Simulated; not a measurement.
CdI2:
```yaml
crystal:
  lattice:
    - [4.33039, 0.00000, 0.00000]
    - [-2.16520, 3.75023, 0.00000]
    - [0.00000, 0.00000, 15.61729]
  atoms:
    - { symbol: Cd, position: [0.33333, 0.66667, 0.50000] }
    - { symbol: Cd, position: [0.66667, 0.33333, 0.00000] }
    - { symbol: I, position: [0.00000, 0.00000, 0.61003] }
    - { symbol: I, position: [0.00000, 0.00000, 0.11003] }
    - { symbol: I, position: [0.66667, 0.33333, 0.38998] }
    - { symbol: I, position: [0.33333, 0.66667, 0.88998] }
```

Relaxed with PBE. Special points in fractions of this cell's reciprocal vectors: Γ (0.000, 0.000, 0.000); M (0.500, 0.000, 0.000); K (0.333, 0.333, 0.000); A (0.000, 0.000, 0.500); L (0.500, 0.000, 0.500); H (0.333, 0.333, 0.500).

Q: List the band energies nearest the valence-band maximum at these points for PBE (plane waves, PAW).

A: In eV from the valence-band maximum; about four levels below and three above (degenerate sets whole), none deeper than 8.9 eV; points with the same levels are listed once.

```
k                    below                above
-  -----------------------  -------------------
Γ  -0.04 -0.04 -0.02 -0.02       2.50 3.12 4.51
M  -0.46 -0.31 -0.22 -0.15       2.40 2.53 5.03
K  -0.63 -0.51 -0.51 -0.39       3.09 3.09 5.83
A  -0.03 -0.03 -0.03 -0.03  2.82 2.82 4.53 4.53
L  -0.40 -0.40 -0.19 -0.19  2.48 2.48 5.13 5.13
H  -0.51 -0.51 -0.51 -0.51  3.08 3.08 6.17 6.17
```

Space group P6_3mc. The first step of the workflow began from a Materials Project structure, measured or hypothetical; the Crystallography Open Database files this formula in space group No. 186, but the cells were not matched. Whether it is the stable phase at ambient conditions was not checked. Symmetry was held in the PBE relaxation; its stability against distortions is not shown here. A crystal of weakly bound layers computed without a dispersion correction: the cell and the soft elastic constants depend strongly on that. Spin–orbit coupling is left out wherever it is not named.

Potentials: the later of the program's two PAW sets.
